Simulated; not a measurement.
NaF (rock salt, space group No. 225) under volume change, plane-wave PAW r²SCAN, scaled uniformly.

| V (Å³/atom) | E − E(relaxed) (meV/atom) | P (GPa) | gap on the k-mesh (eV) |
|---|---|---|---|
| 11.036 | 20.0 | 6.42 | 7.86 |
| 11.400 | ___ | ___ | ___ |
| 11.764 | 2.0 | 1.79 | 7.46 |
| 12.128 | 0.0 | 0.01 | 7.28 |
| 12.492 | 1.7 | -1.50 | 7.11 |
| 12.856 | 6.6 | -2.76 | 6.96 |
| 13.219 | ___ | ___ | ___ |

Problem. What belongs in the gaps?

Solution. 
- 11.400, E − E(relaxed) (meV/atom): 8.4
- 11.400, P (GPa): 3.90
- 11.400, gap on the k-mesh (eV): 7.65
- 13.219, E − E(relaxed) (meV/atom): 14.1
- 13.219, P (GPa): -3.84
- 13.219, gap on the k-mesh (eV): 6.81

Problem. What does a third-order Birch–Murnaghan fit give for V₀, B₀ and B′?

Solution. V₀ = 12.13 Å³/atom, B₀ = 54.5 GPa, B′ = 4.7.

Problem. How does the gap respond to pressure near equilibrium?

Solution. dE_g/d ln V ≈ -5.8 eV, so dE_g/dP = −(dE_g/d ln V)/B₀ ≈ 110 meV/GPa (for the gap sampled on this mesh).

Space group Fm-3m (rock salt). The r²SCAN relaxation kept the symmetry of its start.

Potentials: the earlier of the program's two PAW sets. The files were generated under PBE; for other functionals the program regenerates the frozen cores, and for LDA and PBEsol the local potential too.
